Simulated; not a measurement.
A plane-wave DFT run (scalar-relativistic PAW potentials unless the input names others): input and command.

```yaml
crystal:
  lattice:
    - [0.0, 5.3439146667, 5.3439146667]
    - [5.3439146667, 0.0, 5.3439146667]
    - [5.3439146667, 5.3439146667, 0.0]
  atoms:
    - { symbol: Na, position: [0.7500091353, 0.7500091353, 0.7500091353] }
    - { symbol: Na, position: [0.2500091353, 0.2500091353, 0.2500091353] }
    - { symbol: Li, position: [0.4935176704, 0.4935176704, 0.4935176704] }
    - { symbol: Tl, position: [0.0002035209, 0.0002035209, 0.0002035209] }
    - { symbol: Br, position: [0.7455593573, 0.254250292, 0.254250292] }
    - { symbol: Br, position: [0.254250292, 0.254250292, 0.7455593573] }
    - { symbol: Br, position: [0.2536420487, 0.7461676006, 0.7461676006] }
    - { symbol: Br, position: [0.254250292, 0.7455593573, 0.254250292] }
    - { symbol: Br, position: [0.7461676006, 0.2536420487, 0.7461676006] }
    - { symbol: Br, position: [0.7461676006, 0.7461676006, 0.2536420487] }
basis:
  ecutwfc: 420
kpoints:
  mp_grid: { grid: [6, 6, 6] }
hamiltonian:
  xc: pbesol
scf:
  occupationss: { method: gaussian, width: 0.05 }
  max_iter: 60
output:
  forces: true
  eigenvalues: true
  stress: true
```

```bash
dft run input.yaml --threads 2 --pin off --max-ram 5120MiB --backend cpu --events-out ev --progress --plain --runs-dir out
```

What will the program do with this input?

The program refuses it, because of a misspelt key (the key scf.occupations typed as occupationss). With the key spelt rightly it is accepted.

Abridged log:
```
Error: YAML parse error: error: line 24 column 3: unknown field `occupationss`, expected one of max_iter, algorithm, n_extra_bands, self_checks, convergence, lower_state_search, omitted_lower_state_checks, lower_solution_reach, mixing, occupations, eigensolver, initial_density, exx
  --> <input>:24:3
   |
22 |   xc: pbesol
23 | scf:
24 |   occupationss: { method: gaussian, width: 0.05 }
   |   ^ unknown field `occupationss`, expected one of max_iter, algorithm, n_extra_bands, self_checks, convergence, lower_state_search, omitted_lower_state_checks, lower_solution_reach, mixing, occupations, eigensolver, initial_density, exx
25 |   max_iter: 60
26 | output:
   |
```